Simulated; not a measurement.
Crystals of one structure type (chalcopyrite), relaxed and computed with an electronic-structure code at the PBEsol level (PAW); HSE06 gaps on those cells.

```json
[
 {"crystal": "ZnSiP2", "a (Å)": "[?]", "V (Å³/atom)": "[?]", "gap (eV)": "[?]", "electron conductivity mass (mₑ)": "[?]", "HSE06 gap (eV)": "[?]", "B₀ by P(V) fit (GPa)": "[?]"},
 {"crystal": "ZnGeP2", "a (Å)": "5.424", "V (Å³/atom)": "19.69", "gap (eV)": "1.07", "electron conductivity mass (mₑ)": "0.35", "HSE06 gap (eV)": "1.85", "B₀ by P(V) fit (GPa)": "83.2"},
 {"crystal": "CdSiP2", "a (Å)": "5.644", "V (Å³/atom)": "20.90", "gap (eV)": "1.24", "electron conductivity mass (mₑ)": "0.34", "HSE06 gap (eV)": "2.00", "B₀ by P(V) fit (GPa)": "82.6"},
 {"crystal": "ZnSnP2", "a (Å)": "5.622", "V (Å³/atom)": "22.28", "gap (eV)": "0.80", "electron conductivity mass (mₑ)": "0.067", "HSE06 gap (eV)": "1.72", "B₀ by P(V) fit (GPa)": "73.0"}
]
```

Some entries are withheld; supply them.


- ZnSiP2, a (Å): 5.353
- ZnSiP2, V (Å³/atom): 18.71
- ZnSiP2, gap (eV): 1.16
- ZnSiP2, electron conductivity mass (mₑ): 0.34
- ZnSiP2, HSE06 gap (eV): 1.95
- ZnSiP2, B₀ by P(V) fit (GPa): 92.5

All cells were relaxed under the symmetry of their starts (and spin orders); stability against distortions was not tested throughout. Spin–orbit coupling is left out wherever it is not named.

Potentials: the later of the program's two PAW sets.
